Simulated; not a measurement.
ZnBiO: balancing the decomposition

The calculation used DFT PBE, scalar-relativistic, plane waves, PAW. Settings: cutoff 420 eV, Γ-centred meshes spaced at most about 0.3 Å⁻¹, and about 0.25 Å⁻¹ or finer for metals (2π included), Gaussian smearing. No spin polarisation.

Formation energies are uncorrected and refer to the elements' standard structures at the same level (O₂ as a molecule).

These are static total energies at zero pressure. No dispersion correction is applied, so the spacing and binding between layers, chains or molecules are poorly described (ZnBiO P4/mmm). Spin–orbit coupling, which can matter for Bi, is left out. In ZnBiO P4/mmm an odd number of electrons in the primitive cell allows no gap without spin; a larger cell or a magnetic state could open one.

A trial structure of ZnBiO (reached from: BiOF type (P4/nmm), changed on relaxing; relaxed: space group P4/mmm (No. 123), a = 2.977 Å, c = 7.030 Å) has a formation energy of -0.456 eV/atom. At its composition the lowest mixture among the elements and 11 reference phases computed alike (others may be missing) consists of these:

| phase | source | ΔE_f (eV/atom) |
| --- | --- | --- |
| Bi (solid) | element | -0.002 |
| ZnO (P6_3mc) | COD | -1.424 |

The lowest database cell of Bi (-0.002) lies slightly below the reference, hence the non-zero entry.

Q: Write the balanced decomposition and find its energy per atom, per formula unit and per mole of formula units.

A: Balancing Zn, Bi and O gives ZnBiO → Bi + ZnO. The left side holds 3 atoms, and the products take 1/3 (Bi) and 2/3 (ZnO) of them. The mixture therefore lies at 1/3 × (-0.002) + 2/3 × (-1.424) = -0.950 eV/atom. The reaction energy is -0.950 − (-0.456) = -0.494 eV/atom. Times 3 atoms that is -1.482 eV per ZnBiO, and times 96.485 it is -143 kJ per mole of ZnBiO. Decomposition is downhill, so the trial structure is unstable against this mixture.
